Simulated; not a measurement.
BeTe:
Space group Fm-3m (No. 225); a = b = c = 5.302 Å, α = β = γ = 90.00°

```
atom  site  symmetry       x       y       z
----  ----  --------  ------  ------  ------
Be      4a      m-3m  0.0000  0.0000  0.0000
Te      4b      m-3m  0.5000  0.5000  0.5000
```
(The calculation used a cell of 2 atoms; values per cell refer to that cell.)

Relaxed with PBEsol.

Question: Decompose the optical modes at the zone centre into irreducible representations, and say which are infrared and Raman allowed.

Answer: Point group m-3m: Γ_opt = T1u. Infrared: T1u. Raman: none.

Question: Assign frequencies (DFPT, plane-wave PAW PBEsol).

Answer: T1u 85i cm⁻¹.

The start of the workflow was typed in or built on a structure type; neither database checked (COD, Materials Project) lists it. COD files the formula under space group No. 216, so this cell is another polymorph or a model. Whether it is the stable phase at ambient conditions was not checked. The cell was relaxed with PBEsol under the symmetry of its start. At this level the phase is dynamically unstable (imaginary phonons). As this level gives no gap, phonon frequencies hold no LO–TO term and depend on the k-mesh and smearing (Fermi–Dirac, 0.1 eV here). Scalar-relativistic: spin–orbit coupling is off unless named, which matters more the heavier the elements.

Potentials: the earlier of the program's two PAW sets. The files were generated under PBE; for other functionals the program regenerates the frozen cores, and for LDA and PBEsol the local potential too.
